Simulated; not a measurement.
Data:

CoGe:
Space group C2/m (No. 12); a = 11.7385 Å, b = 3.7551 Å, c = 4.9267 Å, α = γ = 90.00°, β = 99.38°

```tsv
atom	site	symmetry	x	y	z
Co	2a	2/m	0.0000	0.0000	0.0000
Co	2c	2/m	0.5000	0.5000	0.5000
Co	4i	m	0.1959	0.0000	0.3255
Ge	4i	m	0.3169	0.5000	0.1823
Ge	4i	m	0.0696	0.5000	0.2804
```
(The calculation used a cell of 8 atoms; values per cell refer to that cell.)

This is the PBE-relaxed structure.

Task: All from plane-wave PAW PBE, unless another level is named. Predict the electronic character.

Result: metallic (no gap).

Task: What about the formation energy from the elements (no fitted shifts)?

Result: -0.20 eV/atom.

Task: Next, the density of states at the Fermi level?

Result: 0.55 states/eV per atom (mean over ±0.08 eV).

The workflow started from a Materials Project entry (that database holds measured and hypothetical structures alike); the Crystallography Open Database copy checked does not list it. Whether it is the stable phase at ambient conditions was not checked. The PBE relaxation kept the symmetry of its start; whether a distortion lowers the energy is not shown. The run is not spin-polarised. The references are the lowest solids computed at this level, not always the standard phases. Spin–orbit coupling is left out wherever it is not named.

Potentials: the later of the program's two PAW sets.
